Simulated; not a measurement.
ZrTa:
```
CELL_PARAMETERS angstrom
      4.64804     0.00000     0.00000
      0.00000     3.49961     0.00000
      0.00000     0.00000     4.89364
ATOMIC_POSITIONS crystal
  Ta 0.25000 0.00000 0.80614
  Ta 0.75000 0.00000 0.19386
  Zr 0.25000 0.50000 0.27638
  Zr 0.75000 0.50000 0.72362
```

Relaxed with PBEsol. Special points in fractions of this cell's reciprocal vectors: Γ (0.000, 0.000, 0.000); X (0.500, 0.000, 0.000); S (0.500, 0.500, 0.000); Y (0.000, 0.500, 0.000); Z (0.000, 0.000, 0.500); U (0.500, 0.000, 0.500); R (0.500, 0.500, 0.500); T (0.000, 0.500, 0.500).

Problem. List the band energies nearest the Fermi level at these points for PBEsol with spin–orbit coupling (plane waves, PAW).

Solution. In eV from the Fermi level; about four levels below and three above (degenerate sets whole), none deeper than 8.9 eV; points with the same levels are listed once.

```csv
k,below,above
Γ,-1.64 -1.64 -1.40 -1.40,0.58 0.58 0.65 0.65
X,-0.71 -0.71 -0.71 -0.71,0.39 0.39 0.39 0.39
S,-0.23 -0.23 -0.23 -0.23,2.88 2.88 2.88 2.88
Y,-1.12 -1.12 -0.43 -0.43,0.48 0.48 0.91 0.91
Z,-0.66 -0.66 -0.31 -0.31,0.40 0.40 0.40 0.40
U,-0.69 -0.69 -0.69 -0.69,0.33 0.33 0.33 0.33
R,-0.97 -0.97 -0.97 -0.97,1.22 1.22 1.22 1.22
T,-0.77 -0.77 -0.66 -0.66,0.23 0.23 0.57 0.57
```

Space group Pmma. The start of the workflow was typed in or built on a structure type; neither database checked (COD, Materials Project) lists it. Its standing as an ambient phase is unchecked. Symmetry was held in the PBEsol relaxation; whether a distortion lowers the energy is not shown. The run is not spin-polarised. Its formation energy is positive at this level, so the cell may be metastable or incomplete.

Potentials: the earlier of the program's two PAW sets. The files were generated under PBE; for other functionals the program regenerates the frozen cores, and for LDA and PBEsol the local potential too.
